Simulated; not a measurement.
Here is the system:

SrO:
```yaml
crystal:
  lattice:
    - [0.00000, 2.56121, 2.56121]
    - [2.56121, 0.00000, 2.56121]
    - [2.56121, 2.56121, 0.00000]
  atoms:
    - { symbol: Sr, position: [0.00000, 0.00000, 0.00000] }
    - { symbol: O, position: [0.50000, 0.50000, 0.50000] }
```

This is the PBEsol-relaxed structure.

Task: All from PBEsol (plane waves, PAW), unless another level is named. Estimate the electronic dielectric constant ε∞ (DFPT).

Result: 3.87.

Task: Predict the Born charges (a third of the trace).

Result: Sr +2.46, O -2.46 e.

Space group Fm-3m (rock salt). The cell was relaxed with PBEsol under the symmetry of its start. Scalar-relativistic: spin–orbit coupling is off unless named, which matters more the heavier the elements.

Potentials: the later of the program's two PAW sets.
